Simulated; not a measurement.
Structure relaxation, TiO2

The start is a generated cell, TiO2 built in the baddeleyite structure type. Cell shape, volume and atoms are optimised at zero target pressure with PBEsol (plane waves to 420 eV, PAW, scalar-relativistic). First-step values are on the input's coarse k-mesh.

Input (later rounds restart from its end on a renewed k-mesh):
Input:
```yaml
crystal:
  lattice:
    - [4.828697, 0, 0]
    - [0, 4.885979, 0]
    - [-0.799596, 0, 4.920531]
  atoms:
    - { symbol: Ti, position: [0.2754, 0.0395, 0.2083] }
    - { symbol: Ti, position: [0.7246, 0.5395, 0.2917] }
    - { symbol: Ti, position: [0.7246, 0.9605, 0.7917] }
    - { symbol: Ti, position: [0.2754, 0.4605, 0.7083] }
    - { symbol: O, position: [0.07, 0.3317, 0.3447] }
    - { symbol: O, position: [0.93, 0.8317, 0.1553] }
    - { symbol: O, position: [0.93, 0.6683, 0.6553] }
    - { symbol: O, position: [0.07, 0.1683, 0.8447] }
    - { symbol: O, position: [0.4496, 0.7569, 0.4792] }
    - { symbol: O, position: [0.5504, 0.2569, 0.0208] }
    - { symbol: O, position: [0.5504, 0.2431, 0.5208] }
    - { symbol: O, position: [0.4496, 0.7431, 0.9792] }
basis: { ecutwfc: 420, ecutrho_ratio: 4, xc_grid: 2, fft_grid_basis: typed }
kpoints: { mp_grid: { grid: [4, 4, 4] } }
hamiltonian:
  xc: pbesol
  dispersion: none
  pseudopotentials: { paw: { folder: ./paw }, kind: paw }
scf: { occupations: { method: fermi_dirac, width: 0.05 } }
relax: { f_tol: 0.01, max_steps: 100, cell: { stress_tol: 0.02 } }
output: { forces: true, stress: true }
```

**Question.** How large is the pressure on the unrelaxed cell, and of which sign?

**Answer.** -3.9 GPa (negative: the cell is under tension).

**Question.** What is the largest force in the starting geometry, and on which atom (counted from 1)?

**Answer.** 0.56 eV/Å, on Ti1, Ti2, Ti3, Ti4 (atoms numbered as listed).

**Question.** By how much does the energy per atom fall from start to end?

**Answer.** 14 meV/atom.

**Question.** How does the volume per atom move from start to end?

**Answer.** -1.4 %, from 9.67 to 9.54 Å³/atom.

**Question.** What band gap does the relaxed structure have at this level?

**Answer.** 2.25 eV, indirect (valence top at Γ, conduction bottom at Y2) (no spin-orbit coupling).

**Question.** What does it relax into? Give the structure.

**Answer.** 
Space group P2₁/c (No. 14); a = 4.7807 Å, b = 4.8618 Å, c = 5.0023 Å, α = γ = 90.00°, β = 100.07°

```
atom  site  symmetry       x       y       z
----  ----  --------  ------  ------  ------
Ti      4e         1  0.2786  0.0550  0.2136
O       4e         1  0.0652  0.3280  0.3466
O       4e         1  0.5562  0.2586  0.0306
```

The space group stays P2₁/c (No. 14) (the run could not lower it); the end is AFLOW prototype A2B_mP12_14_2e_e (C43, as in ZrO2), with 12 atoms in the primitive cell. Final values are on a 6×6×6 k-mesh of the relaxed cell. No spin polarisation in the result.

The run could not lose the symmetry of its start.

The first start was generated by placing the elements on the sites of a structure type. A measured structure of TiO2 has the same space group, P2₁/c (No. 14); the sites were not compared with it. Another known form has space group No. 61.
